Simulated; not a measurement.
Question: Each is relaxed and computed with PBEsol in a plane-wave PAW code. Which is the only metal?
A) MgNi3C, anti-perovskite
B) Mg2C, anti-fluorite
C) Mg3CdO4, Pm-3m (Mg on 3c, Cd on 1a, O on 3d, O on 1b)
D) MgZnO2, R-3m (Mg on 3a, Zn on 3b, O on 6c)

Answer: A, MgNi3C, anti-perovskite. MgNi3C: metal; Mg2C: gap 0.69 eV (indirect); MgZnO2: gap 2.58 eV (indirect); Mg3CdO4: gap 1.09 eV (indirect). Constructed cells (a structure type filled with these elements, in neither database checked): Mg2C, anti-fluorite. Standing as an ambient phase not checked: MgNi3C, anti-perovskite; MgZnO2, R-3m (Mg on 3a, Zn on 3b, O on 6c); Mg3CdO4, Pm-3m (Mg on 3c, Cd on 1a, O on 3d, O on 1b). Began spin-polarised and lost the moments: MgNi3C, anti-perovskite. Perhaps ordered models of mixed-site phases: MgZnO2, R-3m (Mg on 3a, Zn on 3b, O on 6c); Mg3CdO4, Pm-3m (Mg on 3c, Cd on 1a, O on 3d, O on 1b). All cells were relaxed under the symmetry of their starts (and spin orders); stability against distortions was not tested throughout. Scalar-relativistic: spin–orbit coupling is off unless named, which matters more the heavier the elements.

Potentials: the later of the program's two PAW sets.
